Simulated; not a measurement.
**Be3ZnTe4: vibrational free energy, entropy and heat capacity**

Level of theory: DFT PBE, scalar-relativistic, plane waves, PAW. Settings: 420 eV plane-wave cutoff, Γ-centred 8×8×4 mesh, fixed occupations. No spin polarisation. Phonons by linear response, acoustic sum rule imposed.

The cell, relaxed at this level:
```
Be Zn Te
1.0
     4.08498    0.00000    0.00000
     0.00000    4.08498    0.00000
     0.00000    0.00000   11.65674
Be Zn Te
3 1 4
Direct
  0.00000 0.00000 0.00000
  0.50000 0.50000 0.23958
  0.50000 0.50000 0.76042
  0.00000 0.00000 0.50000
  0.50000 0.00000 0.11962
  0.00000 0.50000 0.35772
  0.50000 0.00000 0.64228
  0.00000 0.50000 0.88038
```

It was reached by relaxing an invented guess, and it needn't be the stable form of this composition. Spin–orbit coupling is left out, which matters for heavy elements. The q mesh is coarse, so values between its points are rough.

Force constants from linear response on a 2×2×1 q mesh, interpolated to a fine mesh.

(1) Give the zero-point energy per atom.

(2) How large are the vibrational entropy and heat capacity at 300 K?

(3) Tabulate them against temperature.

## Answers

(1) 43.2 meV.

(2) S = 3.73 k_B and C_V = 2.62 k_B per atom, 87 % of the Dulong–Petit value.

(3)
```
T (K)  F_vib (meV/atom)  S (k_B/atom)  C_V (k_B/atom)
  100              38.3          1.38            1.58
  200              20.3          2.73            2.29
  300              -7.7          3.73            2.62
  400             -43.2          4.50            2.77
  500             -84.8          5.13            2.85
  600            -131.3          5.65            2.89
  700            -182.0          6.10            2.92
  800            -236.3          6.49            2.94
  900            -293.8          6.84            2.95
 1000            -354.0          7.15            2.96
```

Timing: the PBE phonon run behind this took 12 min (wall time) on 4 threads of Intel Xeon 6975P-C (Granite Rapids), with a peak memory of 5.5 GiB. Launch command: `dft run input.yaml --threads 4 --pin off --max-ram 8192MiB --backend cpu --events-out ev --progress --plain --runs-dir out`. The host was shared with other jobs. The program was a development build.
